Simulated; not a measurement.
According to PBE (plane waves, PAW), HfSiO₄ in the tetragonal phase (I4_1/amd; Hf on 4a, Si on 4b, O on 16h) relaxes to a = 6.645 Å, c = 6.014 Å. Si has 4 nearest neighbours from 1.64 Å (tetrahedral). Against the elements it lies at -3.12 eV/atom, with no fitted shifts.

It is gapped at this level: 5.31 eV (indirect).

Symmetry was held in the PBE relaxation. No spin polarisation was allowed. The references are the lowest solids computed at this level, not always the standard phases (solids in place of the gases). Scalar-relativistic: spin–orbit coupling is off unless named, which matters more the heavier the elements.

Potentials: the later of the program's two PAW sets.
